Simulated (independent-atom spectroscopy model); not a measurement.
Model calculation of the specular X-ray reflectivity by Parratt recursion with Névot-Croce roughness and Henke factors; no beam divergence or background; θ is the grazing angle of incidence, not 2θ. Photon energy 6930.3 eV (λ = 1.7890 Å).

Question: A film of SiC lies on Si (density 2.33 g/cm³, roughness 0.33 nm). What thickness, density and surface roughness give this curve?

(θ (°), log₁₀ R): (0.080, -0.01), (0.110, -0.01), (0.140, -0.01), (0.170, -0.01), (0.200, -0.02), (0.230, -0.02), (0.260, -0.04), (0.290, -0.10), (0.320, -1.00), (0.350, -0.87), (0.380, -1.54), (0.410, -1.48), (0.440, -1.56), (0.470, -2.12), (0.500, -2.05), (0.530, -1.98), (0.560, -2.37), (0.590, -2.66), (0.620, -2.40), (0.650, -2.51), (0.680, -2.99), (0.710, -2.99), (0.740, -2.78), (0.770, -2.97), (0.800, -3.48), (0.830, -3.31), (0.860, -3.13), (0.890, -3.37), (0.920, -3.91), (0.950, -3.63), (0.980, -3.46), (1.010, -3.72), (1.040, -4.33), (1.070, -3.96), (1.100, -3.77), (1.130, -4.04), (1.160, -4.74), (1.190, -4.29), (1.220, -4.06), (1.250, -4.32), (1.280, -5.17), (1.310, -4.63), (1.340, -4.35), (1.370, -4.59), (1.400, -5.59), (1.430, -4.99), (1.460, -4.63), (1.490, -4.83), (1.520, -5.92), (1.550, -5.36)

Answer: The curve was made with thickness 41 nm, density 3.04 g/cm³ and roughness 0.9 nm. In a fit the fringe spacing fixes the thickness, the fringe contrast, and the critical angle where the film's is the higher one, the density, and the decay at high angle the roughness. Three successive clear minima on this grid, from 1.28° to 1.52°, give λ/(2Δsin θ) ≈ 43 nm without a refraction correction.
